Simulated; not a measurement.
**Data sheet: CaCl2 (DFT)**

CaCl₂:
```
CELL_PARAMETERS angstrom
      6.40366     0.00000     0.00000
      0.00000     6.40366     0.00000
      0.00000     0.00000     4.16587
ATOMIC_POSITIONS crystal
  Ca 0.50000 0.50000 0.50000
  Ca 0.00000 0.00000 0.00000
  Cl 0.69704 0.69704 0.00000
  Cl 0.30296 0.30296 0.00000
  Cl 0.80296 0.19704 0.50000
  Cl 0.19704 0.80296 0.50000
```

Space group P4_2/mnm (No. 136), rutile; conventional cell a = 6.404 Å, b = 6.404 Å, c = 4.166 Å, α = 90.00°, β = 90.00°, γ = 90.00°.

Method: the unnamed program at the r²SCAN level (PAW). Geometry: relaxed at this level of theory. Other levels are named where they apply.

**Cell and energy**

| Item | Result |
|---|---|
| Volume per atom | 28.47 Å³ |
| Density | 2.16 g/cm³ |
| Formation energy from the elements (no fitted shifts) | -2.67 eV/atom |

**Electronic structure**

| Quantity | Result |
|---|---|
| Band gap | 5.92 eV (direct) |
| Valence-band maximum | at Γ |
| Conduction-band minimum | at Γ |
| Electron effective mass | 0.64, 1.1, 1.1 mₑ (principal values) |
| Hole effective mass | 2.0, 2.0, 2.4 mₑ (principal values) |
| HSE06 gap on the r²SCAN cell | 6.90 eV |

**Mechanics**

| Property | Value |
|---|---|
| Bulk modulus (Birch–Murnaghan fit) | 35.3 GPa |
| Pressure derivative B′ | 4.8 |

**Charges**

| Item | Value |
|---|---|
| Bader charges | Ca +1.62, Cl -0.81 e |

The first step of the workflow began from a Materials Project structure, measured or hypothetical; the Crystallography Open Database copy checked does not list it. COD files the formula under space group No. 58. Whether it is the stable phase at ambient conditions was not checked. The cell was relaxed with r²SCAN under the symmetry of its start; whether a distortion lowers the energy is not shown. The references are the lowest solids computed at this level, not always the standard phases (solids in place of the gases).

Potentials: the later of the program's two PAW sets.
